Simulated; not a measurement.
Computed properties of Bi

Bi:
```xyz
1
Lattice="0.0000 2.4733 2.4733 2.4733 0.0000 2.4733 2.4733 2.4733 0.0000" Properties=species:S:1:pos:R:3 pbc="T T T"
Bi     0.0000     0.0000     0.0000
```

Space group Fm-3m (No. 225), fcc (Cu type); conventional cell a = b = c = 4.947 Å, α = β = γ = 90.00°.

Method: PBEsol in a plane-wave PAW code. Structure relaxed to zero pressure with the same functional. Other levels are named where they apply.

Cell and energy:

- Volume per atom = 30.26 Å³
- Density = 11.47 g/cm³

Electronic structure:

- Electronic character: metallic (no gap)
- Density of states at the Fermi level: 0.71 states/eV per atom (mean over ±0.08 eV)
- Gap with spin–orbit coupling: none (metallic)

Mechanics:

* **Bulk modulus (Birch–Murnaghan fit)**: 58.5 GPa
* **Pressure derivative B′**: 4.6
* **Elastic constants (relaxed ions, GPa)**: C11 = 51.5, C12 = 62.3, C44 = 7.2
* **Mechanical stability**: unstable (C has a negative eigenvalue)

The start of the workflow was typed in or built on a structure type; neither database checked (COD, Materials Project) lists it. It is not the phase usual at ambient conditions (space group No. 166). Symmetry was held in the PBEsol relaxation. As this level gives no gap, shear constants depend on the k-mesh and smearing (Fermi–Dirac, 0.1 eV here). Spin–orbit coupling is left out wherever it is not named.

Potentials: the earlier of the program's two PAW sets. The files were generated under PBE; for other functionals the program regenerates the frozen cores, and for LDA and PBEsol the local potential too.
